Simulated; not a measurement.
**Pa3Sb**

The computed numbers are results of PBEsol, scalar-relativistic (collinear spin) in a plane-wave PAW code at 420 eV, Γ-centred 8×8×8 mesh, 0.05 eV Gaussian smearing. The datasets are the program's generated set soft_2.

```yaml
crystal:
  lattice:
    - [4.53337, 0.00000, 0.00000]
    - [0.00000, 4.53337, 0.00000]
    - [0.00000, 0.00000, 4.53337]
  atoms:
    - { symbol: Pa, position: [0.00000, 0.50000, 0.50000] }
    - { symbol: Pa, position: [0.50000, 0.50000, 0.00000] }
    - { symbol: Pa, position: [0.50000, 0.00000, 0.50000] }
    - { symbol: Sb, position: [0.00000, 0.00000, 0.00000] }
```

The chain of runs began from a structure of the Materials Project database, expanded in volume; all values here are this work's own. Such entries can be computed or ordered models and not known phases.

Magnetic state: non-magnetic, site spin moments none.

The cell has space group Pm-3m (read at 0.01 Å). In it the stress is 0.01, 0.01, 0.01, 0.00, 0.00, 0.00 GPa and the largest force component 0.000 eV/Å. Each change below starts from this cell, without further relaxation. Stress is in GPa, positive in compression, in the order xx, yy, zz, yz, xz, xy; energies are counted from the cell above and are free energies with the smearing's entropy, which match forces and stress in a metal.

**Question.** What happens when atom 3 (Pa) is moved by 0.08 Å along z?

**Answer.** The energy changes by 29.1 meV per cell, and the force on it along the shift is -0.728 eV/Å (−F/u = 9.10 eV/Å²). Stress: 0.31, -0.06, 0.15, 0.00, 0.00, 0.00.
```
atom  Fx (eV/Å)     Fy      Fz
 Pa1      0.000  0.000   0.103
 Pa2      0.000  0.000   0.240
 Pa3      0.000  0.000  -0.728
 Sb4      0.000  0.000   0.386
```
In a harmonic crystal the energy would rise by −½F·u = ½ × 9.10 × 0.08² eV = 29.1 meV, which matches.

**Question.** What stress follows from an engineering strain of 1 % in xz, atoms carried along?

**Answer.** 0.04, 0.01, 0.04, 0.00, -1.19, 0.00 GPa; the energy changes by 3.4 meV per cell.
The change of the stress over the strain gives a clamped-atom stiffness of about 119 GPa for this component.
In a harmonic crystal the energy would rise by V(½Cε² − σ₀ε), with σ₀ the stress of the unstrained cell, = 3.5 meV, which matches.

Scalar-relativistic only: spin–orbit splittings of the heavy atoms' levels are missing. The starting moments died out; a magnetic state reached from other starts isn't excluded.

Time and hardware: 3 timed runs behind this (inputs of 4 atoms) took 33 to 62 s of wall time each, on 4 threads (processor not recorded). The program was a development build.
